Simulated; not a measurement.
Rb₃NaW₂O₈ in space group P-3m1 (No. 164; Pearson symbol hP14) at seven volumes, DFT-r²SCAN with PAW potentials, shape and atoms relaxed at each. One row is withheld.

| V (Å³/atom) | P (GPa) | gap on the k-mesh (eV) |
|---|---|---|
| 16.815 | 3.49 | 5.74 |
| 17.370 | 2.11 | 5.75 |
| 17.924 | ? | ? |
| 18.478 | 0.00 | 5.58 |
| 19.033 | -0.80 | 5.48 |
| 19.587 | -1.44 | 5.39 |
| 20.141 | -1.97 | 5.29 |

**Question.** Fit the shown pressures and predict the withheld one.

**Answer.** P = (3/2)B₀(x^(7/2) − x^(5/2))[1 + (3/4)(B′ − 4)(x − 1)] with x = (V₀/V)^(2/3). Least squares on the six rows gives V₀ = 18.477 Å³/atom, B₀ = 28.8 GPa, B′ = 5.34. At V = 17.924, x = 1.0205 and P = 0.95 GPa. The run itself gave 0.95 GPa.

**Question.** Do the same for the gap.

**Answer.** A parabola in y = ln(V/V₀) gives E_g = 5.58 + (-2.7)y + (-9)y² eV; at y = -0.0304 that is 5.66 eV. The run gave 5.68 eV.

The workflow started from a Materials Project entry (that database holds measured and hypothetical structures alike); the Crystallography Open Database copy checked does not list it. Whether it is the stable phase at ambient conditions was not checked. The cell was relaxed with r²SCAN under the symmetry of its start; whether a distortion lowers the energy is not shown. No spin polarisation was allowed. No Hubbard U is applied. Spin–orbit coupling is left out wherever it is not named.

Potentials: the later of the program's two PAW sets.
